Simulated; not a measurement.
Li₃Sn under strains and displacements

Theory: DFT PBEsol, scalar-relativistic, plane waves, PAW.

Settings: cutoff 420 eV, Γ-centred mesh 12×12×12 on the computed 4-atom cell, Gaussian smearing of 0.10 eV; no spin polarisation.

Reference cell:

```
Li Sn
1.0
     0.00000    3.27187    3.27187
     3.27187    0.00000    3.27187
     3.27187    3.27187    0.00000
Li Sn
3 1
Direct
  0.25000 0.25000 0.25000
  0.75000 0.75000 0.75000
  0.50000 0.50000 0.50000
  0.00000 0.00000 0.00000
```

Each variant moves atoms of this cell by the vectors given, if any (Å), and then applies a symmetric strain (tensor components, Cartesian axes). The reference cell isn't relaxed at this level. Energies are per atom at zero smearing, counted from the lowest variant. Pressure is positive in compression.

1. strain (xx yy zz yz xz xy, %) 3.73 3.73 3.73 0.00 0.00 0.00
2. strain (xx yy zz yz xz xy, %) -1.84 -1.84 -1.84 0.00 0.00 0.00
3. strain (xx yy zz yz xz xy, %) 4.99 4.99 4.99 0.00 0.00 0.00

| variant | ΔE (meV/atom) | P (GPa) | space group |
| --- | --- | --- | --- |
| 1 | 21.7 | -2.99 | Fm-3m |
| 2 | 0.0 | 1.27 | Fm-3m |
| 3 | 36.5 | -3.58 | Fm-3m |

Timing: 3 timed runs behind this (PBEsol single point; inputs of 4 atoms) needed 13 to 20 s of wall time each, on one thread (processor not recorded). Launch command: `dft run input.yaml --threads 1 --pin off --max-ram 1331MiB --backend cpu --events-out ev --progress --plain --runs-dir out`. The program was a development build.
